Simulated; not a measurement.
The relaxed structure here is a generated cell of BAs: the first start was made by placing the elements on the sites of a structure type, and the end was not matched to a known phase here, so it may be hypothetical. Known forms of BAs include space group No. 216.

A relaxed structure of BAs. The numbers are results of PBE (plane waves to 420 eV, PAW, scalar-relativistic), not measurements.

```cif
data_As2B2
_chemical_formula_sum 'B2 As2'
_space_group_name_H-M_alt 'P 1'
_space_group_IT_number 1
_cell_length_a 3.17466
_cell_length_b 3.17466
_cell_length_c 5.74312
_cell_angle_alpha 90.000
_cell_angle_beta 90.000
_cell_angle_gamma 90.055
loop_
_space_group_symop_operation_xyz
  'x, y, z'
loop_
_atom_site_label
_atom_site_type_symbol
_atom_site_fract_x
_atom_site_fract_y
_atom_site_fract_z
_atom_site_occupancy
B1 B 0.50000 0.00000 0.50000 1
B2 B 0.00000 0.50000 0.00000 1
As1 As 0.50000 0.50000 0.75000 1
As2 As 0.50000 0.50000 0.25000 1
```

Determine the symmetry and give the standard cell with its independent sites.

Space group P4₂/mmc (No. 131); a = 3.1747 Å, b = 3.1747 Å, c = 5.7431 Å, α = 90.00°, β = 90.00°, γ = 90.00°

```json
[
 {"atom": "B", "site": "2c", "symmetry": "mmm.", "x": "0.0000", "y": "0.5000", "z": "0.0000"},
 {"atom": "As", "site": "2f", "symmetry": "-4m2", "x": "0.5000", "y": "0.5000", "z": "0.2500"}
]
```

Give the shortest distances between elements (the closest pairs, up to four, under 3.6 Å).

As–B 2.14 Å; As–As 2.87 Å; B–B 3.17 Å.

The volume per atom is 14.47 Å³, the band gap comes out as zero (metallic) and the density of states at the Fermi level comes out as about 0.35 states/eV/atom (0.05 eV Fermi–Dirac broadening, 15×15×8 k-mesh).

No spin polarisation in the result.

The run could not lose the symmetry of its start; a randomly shaken copy of 8 atoms returns to this structure.
